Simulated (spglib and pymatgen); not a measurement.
Simulated powder pattern, Cu Kα, λ = 1.54184 Å (kinematic, ideal powder, no thermal factors, no anomalous dispersion; the 14 strongest lines at most, above 1 %, up to 2θ = 90°):

```
2θ (°)  I/Imax (%)
------  ----------
39.05          100
56.42           17
70.75           33
83.90           11
```

Task: To which candidate does the pattern belong?
A) ZrRu, Pm-3m (No. 221), a = b = c = 3.2620 Å, α = β = γ = 90.00°
B) ZrGe, Pnma (No. 62), a = 7.0961 Å, b = 3.9151 Å, c = 5.4127 Å, α = β = γ = 90.00°
C) AlRu, Pm-3m (No. 221), a = b = c = 2.9825 Å, α = β = γ = 90.00°
D) SiRu, Pm-3m (No. 221), a = b = c = 2.9161 Å, α = β = γ = 90.00°

Result: A, ZrRu, Pm-3m (No. 221), a = b = c = 3.2620 Å, α = β = γ = 90.00°

Other candidates: ZrGe, DFT-relaxed, Materials Project mp-1025513; SiRu, DFT-relaxed, Materials Project mp-381; AlRu, DFT-relaxed, Materials Project mp-542569.

The structure is the DFT-relaxed one (GGA, GGA+U or r2SCAN) of Materials Project entry mp-214. Worked out with spglib and pymatgen to 0.01 Å.
